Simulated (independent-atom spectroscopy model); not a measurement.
X-ray reflectivity of Rh / B₄C / AlAs / Sc / GaN

Calculated: specular X-ray reflectivity by Parratt recursion with Névot-Croce roughness and Henke factors; no beam divergence or background; θ is the grazing angle of incidence, not 2θ. Photon energy 17479.3 eV; layers from the top.

```
layer  density (g/cm³)  thickness (nm)  roughness of its top (nm)
   Rh            10.77            4.47                       0.85
  B₄C             2.48            25.4                       0.92
 AlAs             3.48            2.43                       0.17
   Sc             2.69            5.82                       0.25
  GaN             6.15       substrate                       0.42
```

(θ (°), log₁₀ R): (0.060, -0.01), (0.070, -0.01), (0.080, -0.01), (0.090, -0.01), (0.100, -0.02), (0.110, -0.03), (0.120, -0.03), (0.130, -0.04), (0.140, -1.43), (0.150, -0.06), (0.160, -0.15), (0.170, -0.75), (0.180, -0.42), (0.190, -0.34), (0.200, -0.45), (0.210, -0.76), (0.220, -0.90), (0.230, -0.71), (0.240, -0.67), (0.250, -0.81), (0.260, -1.11), (0.270, -1.33), (0.280, -1.19), (0.290, -1.11), (0.300, -1.21), (0.310, -1.47), (0.320, -1.75), (0.330, -1.75), (0.340, -1.68), (0.350, -1.75), (0.360, -1.98), (0.370, -2.26), (0.380, -2.29), (0.390, -2.24), (0.400, -2.36), (0.410, -2.74), (0.420, -3.30), (0.430, -3.02), (0.440, -2.77), (0.450, -2.84)

The reflectivity stays below one half from 0.17° on. Away from its ends the grid shows 7 minima deeper than 0.02 in log₁₀ R, and log₁₀ R is -2.8 at 0.45°.
